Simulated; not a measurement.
SnMo₃C:
```yaml
crystal:
  lattice:
    - [4.21216, 0.00000, 0.00000]
    - [0.00000, 4.21216, 0.00000]
    - [0.00000, 0.00000, 4.21216]
  atoms:
    - { symbol: Sn, position: [0.00000, 0.00000, 0.00000] }
    - { symbol: Mo, position: [0.00000, 0.50000, 0.50000] }
    - { symbol: Mo, position: [0.50000, 0.00000, 0.50000] }
    - { symbol: Mo, position: [0.50000, 0.50000, 0.00000] }
    - { symbol: C, position: [0.50000, 0.50000, 0.50000] }
```

Relaxed with PBE. Special points in fractions of this cell's reciprocal vectors: Γ (0.000, 0.000, 0.000); X (0.000, 0.500, 0.000); M (0.500, 0.500, 0.000); R (0.500, 0.500, 0.500).

Problem. List the band energies nearest the Fermi level at these points for plane-wave PAW PBE.

Solution. In eV from the Fermi level; about four levels below and three above (degenerate sets whole), none deeper than 8.9 eV; points with the same levels are listed once.

| k | below | above |
|---|---|---|
| Γ | -3.41 -3.41 -2.33 -2.33 -2.33 | 0.10 0.10 0.10 |
| X | -3.20 -1.88 -0.98 -0.69 | 0.04 0.04 0.44 |
| M | -1.31 -1.31 -0.08 -0.03 | 0.77 0.81 0.85 |
| R | -1.38 -1.38 -1.38 -1.34 -1.34 -1.34 | 0.77 0.77 2.29 |

Space group Pm-3m (anti-perovskite). The start of the workflow was typed in or built on a structure type; neither database checked (COD, Materials Project) lists it. Its standing as an ambient phase is unchecked. The cell was relaxed with PBE under the symmetry of its start; its stability against distortions is not shown here. No spin polarisation was allowed. Spin–orbit coupling is left out wherever it is not named.

Potentials: the earlier of the program's two PAW sets.
